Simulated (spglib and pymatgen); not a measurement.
## CeAs: one structure

This cell was written in a non-standard basis with a shifted origin.

```cif
data_As2Ce2
_chemical_formula_sum 'As2 Ce2'
_space_group_name_H-M_alt 'P 1'
_space_group_IT_number 1
_cell_length_a 7.45385
_cell_length_b 7.45385
_cell_length_c 4.30348
_cell_angle_alpha 73.221
_cell_angle_beta 90.000
_cell_angle_gamma 33.557
loop_
_space_group_symop_operation_xyz
  'x, y, z'
loop_
_atom_site_label
_atom_site_type_symbol
_atom_site_fract_x
_atom_site_fract_y
_atom_site_fract_z
_atom_site_occupancy
As1 As 0.85331 0.69707 0.88756 1
As2 As 0.35331 0.69707 0.38756 1
Ce1 Ce 0.60331 0.19707 0.13756 1
Ce2 Ce 0.10331 0.19707 0.63756 1
```

What is the symmetry of this crystal? Give space group, standard cell and sites.

Cubic, point group m-3m, Pearson symbol cF8, rock salt structure; the primitive cell holds 2 atoms. Sites, in one of the equivalent choices of origin:

Space group Fm-3m (No. 225); a = 6.0861 Å, b = 6.0861 Å, c = 6.0861 Å, α = 90.00°, β = 90.00°, γ = 90.00°

| atom | site | symmetry | x | y | z |
|---|---|---|---|---|---|
| Ce | 4b | m-3m | 0.5000 | 0.5000 | 0.5000 |
| As | 4a | m-3m | 0.0000 | 0.0000 | 0.0000 |

The structure is the DFT-relaxed one (GGA, GGA+U or r2SCAN) of Materials Project entry mp-2748. (spglib and pymatgen; tolerance 0.01 Å.)
